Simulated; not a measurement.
YNi$_{2}$:
```cif
data_Ni16Y8
_chemical_formula_sum 'Ni16 Y8'
_space_group_name_H-M_alt 'Fd-3m :1'
_space_group_IT_number 227
_space_group_name_Hall 'F 4d 2 3 -1d'
_cell_length_a 7.12170
_cell_length_b 7.12170
_cell_length_c 7.12170
_cell_angle_alpha 90.000
_cell_angle_beta 90.000
_cell_angle_gamma 90.000
loop_
_atom_site_label
_atom_site_type_symbol
_atom_site_symmetry_multiplicity
_atom_site_Wyckoff_symbol
_atom_site_fract_x
_atom_site_fract_y
_atom_site_fract_z
_atom_site_occupancy
Ni1 Ni 16 d 0.62500 0.62500 0.62500 1
Y1 Y 8 a 0.00000 0.00000 0.00000 1
```
(The calculation used a cell of 6 atoms; values per cell refer to that cell.)

Relaxed with r²SCAN.

Question: Which orbitals make up the states near the Fermi level in r²SCAN in a plane-wave PAW code?

Answer: Within 0.5 eV of the Fermi level: Ni 3d 59 %, Y 4d 22 %, Y 5s 9 %, outside the projected shells 6 %. Projections are on Löwdin-orthogonalised atomic valence shells; empty p or d shells of many metals are not among them.

Question: Tabulate the density of states.

Answer: States/eV per cell of 6 atoms, in 0.25 eV bins, energy from the Fermi level.

```csv
E (eV),total,Ni 3d,Y 4d,Ni 4s
-7.85,0.00,0.00,0.00,0.00
-7.60,0.14,0.00,0.00,0.08
-7.35,0.26,0.00,0.00,0.15
-7.10,0.36,0.01,0.00,0.21
-6.85,0.46,0.01,0.01,0.27
-6.60,0.56,0.02,0.02,0.34
-6.35,0.69,0.03,0.03,0.42
-6.10,0.85,0.04,0.06,0.53
-5.85,1.16,0.07,0.11,0.75
-5.60,1.54,0.12,0.22,0.99
-5.35,1.35,0.11,0.29,0.83
-5.10,0.65,0.06,0.18,0.37
-4.85,0.92,0.10,0.32,0.44
-4.60,2.94,0.34,0.95,1.22
-4.35,1.82,0.39,0.62,0.63
-4.10,1.29,0.45,0.41,0.34
-3.85,1.67,0.98,0.34,0.22
-3.60,9.01,4.92,1.90,1.08
-3.35,8.53,5.71,1.38,0.64
-3.10,6.81,5.10,0.77,0.43
-2.85,7.04,6.05,0.46,0.27
-2.60,18.09,16.31,1.00,0.34
-2.35,18.54,16.52,1.21,0.31
-2.10,18.27,15.26,1.66,0.47
-1.85,14.68,12.17,1.45,0.38
-1.60,10.70,8.76,1.13,0.35
-1.35,12.02,10.82,0.66,0.22
-1.10,15.68,14.91,0.42,0.14
-0.85,12.11,11.22,0.57,0.10
-0.60,5.17,4.26,0.57,0.07
-0.35,7.95,5.75,1.16,0.17
-0.10,2.85,1.75,0.53,0.10
0.15,2.65,1.17,0.79,0.11
0.40,4.17,1.53,1.47,0.18
0.65,4.27,1.49,1.82,0.14
0.90,4.47,1.65,2.25,0.13
1.15,5.92,2.20,3.04,0.26
1.40,4.80,1.38,2.78,0.28
1.65,9.34,1.78,6.23,0.59
1.90,8.20,1.39,5.11,0.83
2.15,1.80,0.31,1.05,0.14
2.40,1.36,0.23,0.84,0.04
2.65,1.51,0.23,0.96,0.06
2.90,1.70,0.24,0.97,0.06
3.15,2.48,0.32,1.31,0.11
3.40,2.17,0.27,1.05,0.12
3.65,1.14,0.14,0.62,0.09
3.90,2.39,0.26,1.61,0.17
4.15,1.76,0.17,1.26,0.11
4.40,1.64,0.14,1.23,0.09
4.65,2.17,0.17,1.62,0.11
```

The workflow started from an entry of the Crystallography Open Database (COD). Its standing as an ambient phase is unchecked. Symmetry was held in the r²SCAN relaxation; whether a distortion lowers the energy is not shown. The workflow began spin-polarised and lost its moments. Scalar-relativistic: spin–orbit coupling is off unless named, which matters more the heavier the elements.

Potentials: the later of the program's two PAW sets.
